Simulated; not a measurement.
According to DFT-PBE with PAW potentials, CaCu₅ in the hexagonal phase (P6/mmm; Ca on 1a, Cu on 2c, Cu on 3g) relaxes to a = 5.124 Å, c = 4.046 Å. Against the elements it lies at -0.13 eV/atom, with no fitted shifts.

Electronic character: metallic (no gap).

An equation-of-state fit gives a bulk modulus of 89.9 GPa.

A made-up cell: these elements were put on the sites of a structure type; the Crystallography Open Database copy checked does not list it. Its standing as an ambient phase is unchecked. The PBE relaxation kept the symmetry of its start; whether a distortion lowers the energy is not shown. The run is not spin-polarised. Axis ratios of metals converge slowly with the k-mesh, so a and c are less sure than the volume. The references are the lowest solids computed at this level, not always the standard phases.

Potentials: the later of the program's two PAW sets.
